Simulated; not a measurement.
# Mo-97 NMR of the central transition in MoS₂ at a changed volume

Cell: an entry of the Crystallography Open Database (COD), relaxed with PBE at fixed cell and then changed (volume scaled by 0.98, ions relaxed).

```cif
data_MoS2
_symmetry_space_group_name_H-M 'P6_3/mmc'
_symmetry_Int_Tables_number 194
_cell_length_a 3.1189
_cell_length_b 3.1189
_cell_length_c 12.4459
_cell_angle_alpha 90.000
_cell_angle_beta 90.000
_cell_angle_gamma 120.000
loop_
_atom_site_label
_atom_site_type_symbol
_atom_site_symmetry_multiplicity
_atom_site_Wyckoff_symbol
_atom_site_fract_x
_atom_site_fract_y
_atom_site_fract_z
Mo Mo 2 c 0.3333 0.6667 0.2500
S S 4 f 0.3333 0.6667 0.6231
```

One atom of each set is listed.

All values are calculated (DFT, PBE, plane waves and PAW, scalar-relativistic, collinear spin, 420 eV cutoff, Γ-centred 16×16×4 k-points, Fermi–Dirac smearing 0.02 eV), not measured. Start moments as typed (μB): 2 on each Mo, none on the rest.

Mo-97 has I = 5/2 and Q = 255.0 mb (Pyykkö 2018); at 11.7 T its Larmor frequency is ν₀ = 33.3 MHz (from the bare nuclear moment; shielding lowers the observed one by a per cent or two). Only the quadrupole interaction is simulated: positions count from each site's isotropic chemical shift, and shift anisotropy, dipolar and J coupling are left out.

Simulated pattern of one Mo site (static powder, Gaussian broadening 100 kHz):

(offset (kHz), height): (-1171.6, 7), (-1090.3, 78), (-1008.9, 100), (-927.5, 66), (-846.1, 52), (-764.7, 45), (-683.3, 41), (-602.0, 38), (-520.6, 36), (-439.2, 35), (-357.8, 34), (-276.4, 33), (-195.0, 33), (-113.7, 33), (-32.3, 31), (49.1, 27), (130.5, 27), (211.9, 29), (293.3, 32), (374.6, 37), (456.0, 46), (537.4, 71), (618.8, 56), (700.2, 5)

(1) Which |C_Q| and η does the pattern imply?

Results:

(1) The pattern spans 1684 kHz before broadening and its centre of gravity is at -323 kHz, which fixes P_Q; the places of the horns and steps fix η. That gives P_Q = 42.4 MHz, |C_Q| = 42.4 MHz and η = 0.00. The sign of C_Q can't be read from the pattern.

An axis of threefold or higher order runs through Mo, so V_zz lies along it and η is zero.

With ν_Q/ν₀ up to 0.19, terms beyond second order are no longer negligible.

Without spin–orbit coupling (the program notes it for Mo) the gradients can shift by some per cent, and by up to a factor of two, as the program warns. At this changed cell the PBE pressure is 5 GPa. The start moments die out, and the run ends without spin.

Timing: the run behind this (6 atoms in its input) needed 38 s (wall time) on one thread of AMD EPYC 9R45 (Zen 5). Launch command: `dft run input.yaml --threads 1 --pin off --max-ram 3072MiB --backend cpu --events-out ev --progress --plain --runs-dir out`. The host was shared, so the time is rough. The program was a development build.
